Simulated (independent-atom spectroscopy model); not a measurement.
Simulated microprobe data: single-scattering Monte Carlo (8000 tracks, Dirac elastic cross sections, Joy-Luo stopping), k-ratios against notional pure-element standards, absorption on the way out, no fluorescence or Coster-Kronig feeding. H to Be give no line.

Task: At 15 keV and take-off angle 52.5° a compound of density 6.359 g/cm³ gives the k-ratios Sr Lα 0.0750, Yb Lα 0.424, Se Lα 0.417. It holds only these elements. What is its simplest formula?

Result: The composition follows by iterating the matrix correction: SrYb₂Se₄, with mass fractions Sr 11.7 %, Yb 46.2 %, Se 42.1 %. The matrix corrections, mass fraction over k-ratio, are Sr 1.56, Yb 1.09, Se 1.01; the escaping fractions of the generated X-rays are Sr 0.51, Yb 0.98, Se 0.74.

Run: 0.69 s of CPU time on 1 thread of Intel(R) Xeon(R) Processor @ 2.60GHz (shared host), peak memory 0.87 GiB. The time includes the standards where they had not yet been cached.
